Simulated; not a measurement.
A run. Input:

Input:
```yaml
crystal:
  lattice:
    - [4.4851612215, 0.0, 0.0]
    - [-2.2425806108, 3.8842635579, 0.0]
    - [0.0, 0.0, 7.7575128957]
  atoms:
    - { symbol: Ba, position: [0.0, 0.0, 0.0] }
    - { symbol: Mg, position: [0.6666666667, 0.3333333333, 0.3775151411] }
    - { symbol: Mg, position: [0.3333333333, 0.6666666667, 0.6224848589] }
    - { symbol: As, position: [0.6666666667, 0.3333333333, 0.725748259] }
    - { symbol: As, position: [0.3333333333, 0.6666666667, 0.274251741] }
kpoints:
  mp_grid: { grid: [7, 7, 4] }
hamiltonian:
  xc: r2scan
  pseudopotentials: { kind: paw }
scf:
  occupations: { method: gaussian, width: 0.01 }
relax:
  f_tol: 0.01
  max_steps: 60
  cell: { stress_tol: 0.008 }
output: { eigenvalues: true }
```

Output (shortened):

```
Pseudopotential: Ba, paw, valence charge 10
Pseudopotential: Mg, paw, valence charge 10
Pseudopotential: As, paw, valence charge 15
Functional definition: r2SCAN
Crystal: 5 atoms, lattice volume = 135.148 Å³
Basis set: ecut = 500 eV, 3467 PW (Γ), exchange–correlation on 144×144×240 points (64 copies of the dense FFT grid, shifted against one another)
Bands: 36, of which v1, the nominal top of the filled ones, is band 30 counted from 1 (29 counted from 0)
Symmetry: 12 space group operations
Space group: P-3m1 (ITA 164), of the structure as read, at distance tolerance 5.1e-5 Å
k-points: 28 of 196
SCF iter   1: F=—  HF=-19552.116135 eV  |F-HF|=—  |Δ(HF+E_count)|=         —  Δρ=5.50e-3  dr2=5.40e-2  dr2_τ=1.01e-2  ethr=1.77e-3  ⟨swp⟩=8.5  Hψ=4692  notcnv=0
preconditioner: auto → Resta (q_TF=auto, 2.383 Å⁻¹)
SCF iter   2: F=—  HF=-19552.202539 eV  |F-HF|=—  |Δ(HF+E_count)|=   8.64e-2  Δρ=2.48e-3  dr2=1.05e-2  dr2_τ=3.18e-4  ethr=8.99e-5  ⟨swp⟩=3.1  Hψ=2283  notcnv=0  defer=38
SCF iter   3: F=—  HF=-19552.201993 eV  |F-HF|=—  |Δ(HF+E_count)|=   5.46e-4  Δρ=9.63e-4  dr2=1.65e-3  dr2_τ=5.06e-5  ethr=1.75e-5  ⟨swp⟩=3.8  Hψ=1952  notcnv=0  defer=38
SCF iter   4: F=—  HF=-19552.202205 eV  |F-HF|=—  |Δ(HF+E_count)|=   2.12e-4  Δρ=3.14e-4  dr2=1.24e-4  dr2_τ=3.42e-6  ethr=2.75e-6  ⟨swp⟩=2.9  Hψ=1445  notcnv=0  defer=38
SCF iter   5: F=—  HF=-19552.202257 eV  |F-HF|=—  |Δ(HF+E_count)|=   5.14e-5  Δρ=8.44e-5  dr2=1.69e-5  dr2_τ=2.19e-7  ethr=2.07e-7  ⟨swp⟩=2.0  Hψ=1586  notcnv=0  defer=38
SCF iter   6: F=—  HF=-19552.202236 eV  |F-HF|=—  |Δ(HF+E_count)|=   2.07e-5  Δρ=2.17e-5  dr2=9.55e-7  dr2_τ=3.37e-8  ethr=2.82e-8  ⟨swp⟩=2.0  Hψ=1586  notcnv=0  defer=38
SCF iter   7: F=-19552.202236 eV  HF=-19552.202236 eV  |F-HF|=6.23e-8  |Δ(HF+E_count)|=   2.91e-7  Δρ=7.68e-6  dr2=9.16e-8  dr2_τ=4.06e-9  ethr=1.67e-10  ⟨swp⟩=10.0  Hψ=5612  notcnv=0
SCF 1 converged in 7 iterations: F = -19552.202236 eV  dr2 = 9.16e-8
relax step   1: F+E_penalty+E_count = -19552.20223623 eV  Δ(F+E_penalty+E_count) = +0.000e0 eV  max|allowed force component| = 1.663e-3 eV/Å  Δτ_max = 0.0000 Å  P = -0.007 GPa  Ω = 135.148 Å³  (7 SCF iters, dr2 threshold 1.00e-7 eV, accepted)
Crystal: 5 atoms, lattice volume = 135.119 Å³
iter 1 solved again at ethr=1.11e-9 eV; its pass at ethr=3.10e-3 eV (dr2=6.66e-7 eV) is discarded
SCF iter   1: F=—  HF=-19552.202240 eV  |F-HF|=—  |Δ(HF+E_count)|=         —  Δρ=1.70e-5  dr2=8.13e-7  dr2_τ=5.36e-7  ethr=1.11e-9  ⟨swp⟩=3.0  Hψ=5190  notcnv=0
preconditioner: auto → Resta (q_TF=auto, 2.383 Å⁻¹)
SCF iter   2: F=—  HF=-19552.202241 eV  |F-HF|=—  |Δ(HF+E_count)|=   1.12e-6  Δρ=9.53e-6  dr2=1.80e-7  dr2_τ=3.51e-9  ethr=1.11e-9  ⟨swp⟩=2.0  Hψ=1344  notcnv=0
SCF iter   3: F=—  HF=-19552.202241 eV  |F-HF|=—  |Δ(HF+E_count)|=  8.08e-10  Δρ=2.64e-6  dr2=1.55e-8  dr2_τ=2.03e-10  ethr=3.00e-10  ⟨swp⟩=2.0  Hψ=1250  notcnv=0
SCF iter   4: F=—  HF=-19552.202241 eV  |F-HF|=—  |Δ(HF+E_count)|=   7.92e-9  Δρ=9.01e-7  dr2=1.33e-9  dr2_τ=2.06e-11  ethr=2.59e-11  ⟨swp⟩=2.0  Hψ=1698  notcnv=0
SCF iter   5: F=-19552.202241 eV  HF=-19552.202241 eV  |F-HF|=2.91e-11  |Δ(HF+E_count)|=  5.13e-10  Δρ=4.03e-7  dr2=2.44e-10  dr2_τ=4.20e-12  ethr=1.00e-12  ⟨swp⟩=5.0  Hψ=3972  notcnv=0
SCF 2 converged in 5 iterations: F = -19552.202241 eV  dr2 = 2.44e-10
relax step   2: F+E_penalty+E_count = -19552.20224073 eV  Δ(F+E_penalty+E_count) = -4.503e-6 eV  max|allowed force component| = 9.597e-4 eV/Å  Δτ_max = 0.0002 Å  P = +0.002 GPa  Ω = 135.119 Å³  energy of the carried Pulay correction = +2.620e-6 eV  (5 SCF …
Crystal: 5 atoms, lattice volume = 135.119 Å³
iter 1 solved again at ethr=2.08e-6 eV; its pass at ethr=3.10e-3 eV (dr2=1.25e-3 eV) is discarded
SCF iter   1: F=—  HF=-19552.202262 eV  |F-HF|=—  |Δ(HF+E_count)|=         —  Δρ=1.40e-6  dr2=4.73e-9  dr2_τ=1.63e-10  ethr=2.08e-6  ⟨swp⟩=3.0  Hψ=6981  notcnv=0
preconditioner: auto → Resta (q_TF=auto, 2.383 Å⁻¹)
SCF iter   2: F=—  HF=-19552.202241 eV  |F-HF|=—  |Δ(HF+E_count)|=   2.14e-5  Δρ=8.58e-7  dr2=2.23e-9  dr2_τ=1.40e-10  ethr=7.89e-12  ⟨swp⟩=4.0  Hψ=3316  notcnv=0
SCF iter   3: F=—  HF=-19552.202241 eV  |F-HF|=—  |Δ(HF+E_count)|=  4.95e-10  Δρ=5.37e-7  dr2=7.77e-10  dr2_τ=2.60e-11  ethr=3.72e-12  ⟨swp⟩=2.6  Hψ=1540  notcnv=0
SCF iter   4: F=—  HF=-19552.202241 eV  |F-HF|=—  |Δ(HF+E_count)|=  1.38e-10  Δρ=1.81e-7  dr2=6.89e-11  dr2_τ=1.38e-12  ethr=1.30e-12  ⟨swp⟩=2.4  Hψ=1427  notcnv=0
SCF iter   5: F=—  HF=-19552.202241 eV  |F-HF|=—  |Δ(HF+E_count)|=  2.18e-11  Δρ=5.73e-8  dr2=9.09e-12  dr2_τ=3.53e-13  ethr=1.00e-12  ⟨swp⟩=2.0  Hψ=1135  notcnv=0
SCF iter   6: F=—  HF=-19552.202241 eV  |F-HF|=—  |Δ(HF+E_count)|=    0.00e0  Δρ=3.22e-8  dr2=3.48e-12  dr2_τ=5.69e-14  ethr=1.00e-12  ⟨swp⟩=1.0  Hψ=1008  notcnv=0
SCF iter   7: F=-19552.202241 eV  HF=-19552.202241 eV  |F-HF|=1.09e-11  |Δ(HF+E_count)|=  1.09e-11  Δρ=2.14e-8  dr2=1.21e-12  dr2_τ=2.76e-14  ethr=1.00e-12  ⟨swp⟩=4.0  Hψ=4377  notcnv=0
SCF 3 converged in 7 iterations: F = -19552.202241 eV  dr2 = 1.21e-12
relax step   3: F+E_penalty+E_count = -19552.20224062 eV  Δ(F+E_penalty+E_count) = +1.125e-7 eV  max|allowed force component| = 9.597e-4 eV/Å  Δτ_max = 0.0000 Å  P = +0.002 GPa  Ω = 135.119 Å³  stress off target by 3.07e-3 GPa  SCF on the basis re-selected at …
basis re-selected at this cell: Δ(F+E_penalty+E_count) = +1.125e-7 eV, ΔP =  0.000 GPa vs the last step
the relaxation is at rest under the 12 symmetry operations that the run kept from its start: a minimum is not shown …
SCF converged after 7 iterations
Free energy (F): -19552.202241 eV
Harris-Foulkes:  -19552.202241 eV  (|F-HF|=1.09e-11)
Internal energy: -19552.202241 eV  (E = F + TS)
E sigma→0 (E₀):  -19552.202241 eV
Fermi energy:    7.633452 eV
--- Per-component energies (eV) ---
  E_band       = -1299.457008
  E_kinetic    = 527.869846
  E_local      = -7908.442314  (includes V_loc(G=0)·N_el)
  E_nonlocal   = -1092.978153
  E_hartree    = 3616.873638
  E_xc         = -361.830611
  E_vxc        = -397.133369  (∫ρ·V_xc dr)
  E_paw        = -9540.277716  (= ΣΔE_a)
  E_vpaw       = 316.623277  (= ΣTr[D̂ρ^β])
  E_aug_tail   = -0.000016  (compensation charges beyond the density's cutoff)
  E_vtau       = 20.856469  (kinetic-family band-sum trace: ∫τ·v_τ [+ j·A + Jᵃ·Aᵃ] dr)
  E_ewald      = -4790.520099
  E_core_change = -2.896816  (= ΣΔE_core)
  E_smearing   =  0.000000  (= −TS)
  E_closure    = 0.000000  (closes the sum)
  Σ components = -19552.202241   (vs F -19552.202241, Δ=0.00e0)
  [band-id]    e_kinetic+e_local+e_nonlocal+2·e_hartree+e_vxc+e_vpaw+e_augmentation_tail+e_vtau = -1299.456983   (vs E_band -1299.457008, Δ=2.50e-5)
--- Forces (eV/Å), atoms counted from 1 ---
  atom   1  Ba     0.00000000     0.00000000     0.00000000
  atom   2  Mg     0.00000000     0.00000000    -0.00064024
  atom   3  Mg     0.00000000     0.00000000     0.00064024
  atom   4  As     0.00000000     0.00000000    -0.00095974
  atom   5  As     0.00000000     0.00000000     0.00095974
  max |Σ_I F_I| component: 1.79e-17 eV/Å
--- Stress (GPa, compression-positive) ---
        0.003072       0.000000       0.000000
        0.000000       0.003072       0.000000
        0.000000       0.000000       0.001049
  P = ⅓ Tr σ = 0.0024 GPa (0.024 kbar)
--- Band table (eV; the first three rows and the last of 28) ---
  k-point 0: bands = ["-71.2383", "-71.2370", "-36.3474", "-36.3405", "-36.3377", "-36.3377", "-36.3311", "-36.3311", "-27.5460", "-27.5460", "-27.5459", "-27.5459", "-27.5442", "-27.5441", "-27.5381", "-27.5381", "-27.5380", "-27.5380", "-21.1654", …
  k-point 1: bands = ["-71.2383", "-71.2369", "-36.3474", "-36.3405", "-36.3377", "-36.3377", "-36.3311", "-36.3311", "-27.5460", "-27.5460", "-27.5458", "-27.5458", "-27.5442", "-27.5440", "-27.5381", "-27.5381", "-27.5380", "-27.5380", "-21.1654", …
  k-point 2: bands = ["-71.2383", "-71.2370", "-36.3474", "-36.3405", "-36.3377", "-36.3377", "-36.3311", "-36.3311", "-27.5460", "-27.5460", "-27.5458", "-27.5458", "-27.5442", "-27.5440", "-27.5380", "-27.5380", "-27.5380", "-27.5380", "-21.1654", …
  k-point 27: bands = ["-71.2377", "-71.2375", "-36.3462", "-36.3453", "-36.3388", "-36.3333", "-36.3323", "-36.3304", "-27.5461", "-27.5461", "-27.5460", "-27.5459", "-27.5439", "-27.5439", "-27.5381", "-27.5380", "-27.5380", "-27.5379", "-21.1306", …
--- Relaxed structure (2 steps of the walk, 2 accepted, 1 SCFs on fresh bases) ---
  F+E_penalty+E_count = -19552.20224062 eV   max|allowed force component| = 9.597e-4 eV/Å   (the final SCF, on the basis selected at the relaxed cell)
  cell:  # Å, volume = 135.1192 Å³
    - [4.48447274721509, 2.886329604748824e-11, 0.0]
    - [-2.242236373632541, 3.8836673216528275, 0.0]
    - [0.0, 0.0, 7.758245659575832]
  atoms:
    - { symbol: Ba, position: [0.0, -6.167334971303474e-46, 0.0] }
    - { symbol: Mg, position: [0.6666666666666666, 0.33333333333333326, 0.37750408376138916] }
    - { symbol: Mg, position: [0.33333333333333326, 0.6666666666666665, 0.6224959162386109] }
    - { symbol: As, position: [0.6666666666666666, 0.33333333333333326, 0.7257735398036518] }
    - { symbol: As, position: [0.33333333333333326, 0.6666666666666665, 0.2742264601963483] }
```

Cost: very roughly 40 core-seconds on shared cores.

The first step of the workflow began from a Materials Project structure, measured or hypothetical; the Crystallography Open Database copy checked does not list it. Whether it is the stable phase at ambient conditions was not checked. Symmetry was held in the r²SCAN relaxation; its stability against distortions is not shown here. Scalar-relativistic: spin–orbit coupling is off unless named, which matters more the heavier the elements.

Potentials: the later of the program's two PAW sets.

The program is a plane-wave DFT code.
